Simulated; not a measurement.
Li₅TaO₅ in space group C2/m (No. 12; Pearson symbol mS22) at seven volumes, PBEsol in a plane-wave PAW code, shape and atoms relaxed at each. One row is withheld.

```json
[
 {"V (Å³/atom)": "8.780", "P (GPa)": "11.61", "gap on the k-mesh (eV)": "3.77"},
 {"V (Å³/atom)": "9.070", "P (GPa)": "7.16", "gap on the k-mesh (eV)": "3.81"},
 {"V (Å³/atom)": "9.359", "P (GPa)": "3.32", "gap on the k-mesh (eV)": "3.85"},
 {"V (Å³/atom)": "9.649", "P (GPa)": "0.00", "gap on the k-mesh (eV)": "3.83"},
 {"V (Å³/atom)": "9.938", "P (GPa)": "?", "gap on the k-mesh (eV)": "?"},
 {"V (Å³/atom)": "10.227", "P (GPa)": "-5.36", "gap on the k-mesh (eV)": "3.78"},
 {"V (Å³/atom)": "10.517", "P (GPa)": "-7.51", "gap on the k-mesh (eV)": "3.75"}
]
```

Question: Fit the shown pressures and predict the withheld one.

Answer: P = (3/2)B₀(x^(7/2) − x^(5/2))[1 + (3/4)(B′ − 4)(x − 1)] with x = (V₀/V)^(2/3). Least squares on the six rows gives V₀ = 9.649 Å³/atom, B₀ = 103 GPa, B′ = 3.82. At V = 9.938, x = 0.9805 and P = -2.87 GPa. The run itself gave -2.88 GPa.

Question: Do the same for the gap.

Answer: A parabola in y = ln(V/V₀) gives E_g = 3.84 + (-0.2)y + (-10)y² eV; at y = 0.0295 that is 3.82 eV. The run gave 3.80 eV.

The workflow started from a Materials Project entry (that database holds measured and hypothetical structures alike); the Crystallography Open Database copy checked does not list it. Whether it is the stable phase at ambient conditions was not checked. Symmetry was held in the PBEsol relaxation; its stability against distortions is not shown here. The run is not spin-polarised. Scalar-relativistic: spin–orbit coupling is off unless named, which matters more the heavier the elements.

Potentials: the later of the program's two PAW sets.
